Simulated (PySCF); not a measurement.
A molecule has these computed properties:

```
Quantity                                                                                     Value
---------------------------------------------------------------------------------------  ---------
highest occupied level (PBE/def2-TZVP, PySCF; gas phase, geometry r2SCAN-D4/def2-SVP)     -6.38 eV
orbital gap (PBE/def2-TZVP, PySCF; gas phase, geometry r2SCAN-D4/def2-SVP)                 3.86 eV
highest occupied level (ωB97X/def2-TZVP, PySCF; gas phase, geometry r2SCAN-D4/def2-SVP)  -10.43 eV
dipole moment (PBE/def2-TZVP, PySCF; gas phase, geometry r2SCAN-D4/def2-SVP)                0.87 D
dipole moment (ωB97X/def2-TZVP, PySCF; gas phase, geometry r2SCAN-D4/def2-SVP)              0.91 D
orbital gap (ωB97X/def2-TZVP, PySCF; gas phase, geometry r2SCAN-D4/def2-SVP)              11.35 eV
```

Q: Identify it.
A. C4H4F2O2 (SMILES O=C1COC(F)(F)C1)
B. C3H9NOSi (SMILES CN1C[SiH](O)C1)
C. C4H6ClF (SMILES C/C(F)=C(\C)Cl)
D. CH4ClFOSi (SMILES CO[SiH](F)Cl)

A: A, C4H4F2O2 (SMILES O=C1COC(F)(F)C1). The others differ: C3H9NOSi (SMILES CN1C[SiH](O)C1) has highest occupied level -5.02 eV (PBE/def2-TZVP, PySCF) and orbital gap 4.83 eV (PBE/def2-TZVP, PySCF); CH4ClFOSi (SMILES CO[SiH](F)Cl) has orbital gap 7.17 eV (PBE/def2-TZVP, PySCF; gas phase, geometry B3LYP-D3(BJ)/def2-SVP) and highest occupied level -7.37 eV (PBE/def2-TZVP, PySCF; gas phase, geometry B3LYP-D3(BJ)/def2-SVP); C4H6ClF (SMILES C/C(F)=C(\C)Cl) has dipole moment 2.82 D (PBE/def2-TZVP, PySCF; gas phase, geometry PBE-D3(BJ)/def2-SVP) and orbital gap 4.86 eV (PBE/def2-TZVP, PySCF; gas phase, geometry PBE-D3(BJ)/def2-SVP).
